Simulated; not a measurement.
TaRu:
```cif
data_RuTa
_chemical_formula_sum 'Ta1 Ru1'
_space_group_name_H-M_alt 'P4/mmm'
_space_group_IT_number 123
_space_group_name_Hall '-P 4 2'
_cell_length_a 3.05622
_cell_length_b 3.05622
_cell_length_c 3.42403
_cell_angle_alpha 90.000
_cell_angle_beta 90.000
_cell_angle_gamma 90.000
loop_
_atom_site_label
_atom_site_type_symbol
_atom_site_symmetry_multiplicity
_atom_site_Wyckoff_symbol
_atom_site_fract_x
_atom_site_fract_y
_atom_site_fract_z
_atom_site_occupancy
Ta1 Ta 1 d 0.50000 0.50000 0.50000 1
Ru1 Ru 1 a 0.00000 0.00000 0.00000 1
```

Relaxed at zero pressure with plane-wave PAW PBE.

### Question
The volume is lowered by 3 % and shape and atoms relax at that volume. What pressure results, and how do the axes share the change?

### Answer
8.2 GPa; a -1.1 %, b -1.1 %, c -0.9 %; the energy rises by 12 meV/atom.

### Question
Give the new structure.

### Answer

Space group P4/mmm (No. 123); a = b = 3.024 Å, c = 3.393 Å, α = β = γ = 90.00°

```
atom  site  symmetry       x       y       z
----  ----  --------  ------  ------  ------
Ta      1d     4/mmm  0.5000  0.5000  0.5000
Ru      1a     4/mmm  0.0000  0.0000  0.0000
```

The phase is kept; no other phase was compared at this pressure.

The first step of the workflow began from a Materials Project structure, measured or hypothetical; the Crystallography Open Database files this formula in space group No. 123, but the cells were not matched. Whether it is the stable phase at ambient conditions was not checked. The cell was relaxed with PBE under the symmetry of its start; of distortions, only those at the zone centre were tested. No spin polarisation was allowed. Axis ratios of metals converge slowly with the k-mesh, so a and c are less sure than the volume. Spin–orbit coupling is left out wherever it is not named.

Potentials: the later of the program's two PAW sets.
